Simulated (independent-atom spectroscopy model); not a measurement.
**Data sheet for GdO from an independent-atom model**

Density 7.308 g/cm³ (from a cell in the Crystallography Open Database); formula mass 173 g/mol; mass fractions Gd 90.8 %, O 9.2 %.

**Electron mean free paths.** Calculated: TPP-2M for λ, Dirac partial waves of free atoms for elastic scattering, and the effective attenuation length L = λ(1 − 0.738 ω), ω being the single-scattering albedo. The TPP-2M gap parameter is set to 0, which shortens the paths if the solid is an insulator. Both formulas are extrapolated above 2 keV.

TPP-2M valence count per formula unit: 15; free-electron plasmon energy 22.9 eV.

| energy (eV) | inelastic λ (nm) | elastic (nm) | transport (nm) | albedo | attenuation length (nm) |
| --- | --- | --- | --- | --- | --- |
| 132 | 0.519 | 0.321 | 1.56 | 0.250 | 0.423 |
| 300 | 0.779 | 0.527 | 2.14 | 0.267 | 0.626 |
| 500 | 1.08 | 0.690 | 2.87 | 0.274 | 0.865 |
| 660 | 1.32 | 0.797 | 3.59 | 0.268 | 1.06 |
| 1000 | 1.78 | 0.993 | 5.34 | 0.251 | 1.45 |
| 1400 | 2.31 | 1.20 | 7.76 | 0.229 | 1.92 |
| 3000 | 4.22 | 1.85 | 20.0 | 0.174 | 3.67 |
| 10000 | 11.4 | 3.85 | 110 | 0.095 | 10.6 |

**Electron-excited X-ray lines.** Calculated thin-foil intensities (RBEB ionisation, xraylib yields and rates) for an ideal detector. Only a fixed set of main lines is modelled (Kα, Kβ; from Sc Lℓ, Lη, Lα, Lβ1-4,6,15, Lγ1-3; from Gd Mα and Mβ, which are rough), and Siegbahn partners within 80 eV are merged at their weighted mean. Lines under 0.5 % are left out.

Conditions: 200 keV beam, spectrum up to 10 keV.

```csv
energy (keV),assignment,relative intensity
0.525,"O Kα1,2",54.1
1.185,"Gd Mα1,2",57.8
1.217,Gd Mβ,23.1
5.362,Gd Lℓ,4.1
6.050,Gd Lη,1.2
6.054,"Gd Lα1,2",100.0
6.687,Gd Lβ4,8.7
6.713,Gd Lβ1,44.8
6.832,Gd Lβ3,12.4
6.867,Gd Lβ6,0.97
7.102,"Gd Lβ2,15",17.0
7.790,Gd Lγ1,7.9
8.098,"Gd Lγ2,3",5.1
```

**Photoelectron survey.** Simulated survey. Each area is atoms × Dirac-Hartree-Slater cross section × dipole angular factor (unpolarised light) × TPP-2M mean free path, with flat transmission and tabulated elemental binding energies, so there are no chemical shifts. The TPP-2M gap parameter is set to 0, which shortens the paths if the solid is an insulator. Listed are full shells bound by more than 14 eV, with kinetic energy above 150 eV and area above 1 % of the strongest (a doublet is listed only if both partners pass the cuts on binding and kinetic energy, and then whole if its stronger partner passes 1 %); Auger lines and the 2s levels of N, O and F are left out, and shallow levels are bands in real solids.

Conditions: photon energy 1486.7 eV, 54.7° between source and analyser.

```csv
binding energy (eV),assignment,relative intensity
20.0,Gd 5p,5.7
36.0,Gd 5s,1.9
142.6,Gd 4d,65.1
271.0,Gd 4p3/2,22.6
286.0,Gd 4p1/2,10.1
378.6,Gd 4s,8.2
532.0,O 1s,14.2
1189.6,Gd 3d5/2,100.0
1221.9,Gd 3d3/2,64.7
```

**X-ray fluorescence.** Calculated with the Sherman equation for a thick sample under monochromatic light: primary fluorescence only, ideal detector. Only a fixed set of main lines is modelled (Kα, Kβ; from Sc Lℓ, Lη, Lα, Lβ1-4,6,15, Lγ1-3; from Gd Mα and Mβ, which are rough), and Siegbahn partners within 80 eV are merged at their weighted mean. Lines under 1 keV or 0.3 % are left out.

Conditions: 15 keV photons, incidence 45°, take-off 45° from the surface.

| energy (keV) | assignment | relative intensity | depth (μm) |
| --- | --- | --- | --- |
| 1.185 | Gd Mα1,2 | 0.80 | 0.51 |
| 5.362 | Gd Lℓ | 3.3 | 2.6 |
| 6.050 | Gd Lη | 1.7 | 3.3 |
| 6.054 | Gd Lα1,2 | 100.0 | 3.3 |
| 6.687 | Gd Lβ4 | 14.3 | 3.9 |
| 6.713 | Gd Lβ1 | 73.2 | 4.0 |
| 6.832 | Gd Lβ3 | 21.2 | 4.1 |
| 6.867 | Gd Lβ6 | 1.2 | 4.1 |
| 7.102 | Gd Lβ2,15 | 22.2 | 4.3 |
| 7.790 | Gd Lγ1 | 8.3 | 2.6 |
| 8.098 | Gd Lγ2,3 | 4.7 | 2.2 |

The depth is the 1/e sampling depth of each line in this geometry.
